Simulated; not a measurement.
Property card for two-dimensional Ti2CO2

Ti₂CO₂:
```yaml
crystal:
  lattice:
    - [3.02923, 0.00000, 0.00000]
    - [-1.51461, 2.62339, 0.00000]
    - [0.00000, 0.00000, 35.00000]
  atoms:
    - { symbol: O, position: [0.33333, 0.66667, 0.43676] }
    - { symbol: Ti, position: [0.66667, 0.33333, 0.46266] }
    - { symbol: C, position: [0.00000, 0.00000, 0.50000] }
    - { symbol: Ti, position: [0.33333, 0.66667, 0.53734] }
    - { symbol: O, position: [0.66667, 0.33333, 0.56324] }
```
Free-standing layer in the xy plane with vacuum along z and no interaction between images.

Method: DFT-PBE with PAW potentials. Lattice and atoms are relaxed at this level; other levels are named.

### Structure

```yaml
In-plane lattice: a = 3.029 Å
distance_between_the_outermost_nuclei: 4.43 Å
```

### Electronic structure

```yaml
band_gap: 0.33 eV (indirect)
valence_band_maximum: at Γ
conduction_band_minimum: at M
Ionisation potential (Kohn–Sham): 5.79 eV
Electron affinity (Kohn–Sham): 5.46 eV
Electron effective mass, in the valley at M: 0.41 along x, 4.5 along y (mₑ)
Hole effective mass, in the valley at Γ: "band 1: 0.17 mₑ; band 2: 0.12 mₑ"
```

Space group P-3m1 (M2XT2 MXene (fcc sites)-type). The layer was typed in or built on a layer type; whether it exists free-standing was not checked. The PBE relaxation kept the symmetry of its start; whether a distortion lowers the energy is not shown. No spin polarisation was allowed.

Potentials: the earlier of the program's two PAW sets.
